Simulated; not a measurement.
## Is this Hf₃Br stable against decomposition?

These are results of DFT PBE, scalar-relativistic, plane waves, PAW, not measurements. All cells share a 420 eV cutoff and Γ-centred k meshes spaced at most about 0.3 Å⁻¹ (about 0.25 or finer for metals, 2π included). No spin polarisation.

The zero of energy is the elements' standard structures at the same level; no fitted shifts are applied. The references include crystalline Br.

All energies are static (0 K, no zero-point motion). Weakly bound directions are ill-defined at this level, which has no dispersion term (HfBr4 Pa-3). These runs have no spin–orbit coupling, which can matter for Hf. In Hf3Br P4/mmm an odd number of electrons in the primitive cell allows no gap without spin; a larger cell or a magnetic state could open one. A magnetic state wasn't ruled out in cells without spin, among them Hf3Br P4/mmm. The reference form of Br is held partly by dispersion forces, which this level lacks.

The competitors are the elements and 2 reference phases of this chemical system (from databases or known types: HfBr3, HfBr4), relaxed at the same level; other known phases may be missing.

The candidate was reached from: random cell.

```cif
data_structure
_symmetry_space_group_name_H-M 'P4/mmm'
_symmetry_Int_Tables_number 123
_cell_length_a 3.2859
_cell_length_b 3.2859
_cell_length_c 9.3338
_cell_angle_alpha 90.000
_cell_angle_beta 90.000
_cell_angle_gamma 90.000
_cell_volume 100.78
loop_
_atom_site_label
_atom_site_type_symbol
_atom_site_symmetry_multiplicity
_atom_site_Wyckoff_symbol
_atom_site_fract_x
_atom_site_fract_y
_atom_site_fract_z
_atom_site_occupancy
Hf1 Hf 2 h 0.50000 0.50000 0.78236 1
Hf2 Hf 1 a 0.00000 0.00000 0.00000 1
Br1 Br 1 d 0.50000 0.50000 0.50000 1
```

Problem. Into what would it decompose?

Solution. Its formation energy is -0.125 eV/atom. The lowest competing mixture at this composition is this:

```tsv
phase	space group	source	share of atoms	ΔE_f (eV/atom)
Hf	-	element	0.6875	-0.0012
HfBr4	Pa-3 (No. 205)	Materials Project	0.3125	-1.379
```

The lowest database cell of Hf (-0.0012) lies slightly below the reference, hence the non-zero entry.

The mixture lies at -0.432 eV/atom, and the candidate lies 0.31 eV/atom above it. The candidate matches no cell in the subsets of the Crystallography Open Database and the Materials Project at hand. A phase this far over the hull is unlikely to be made.
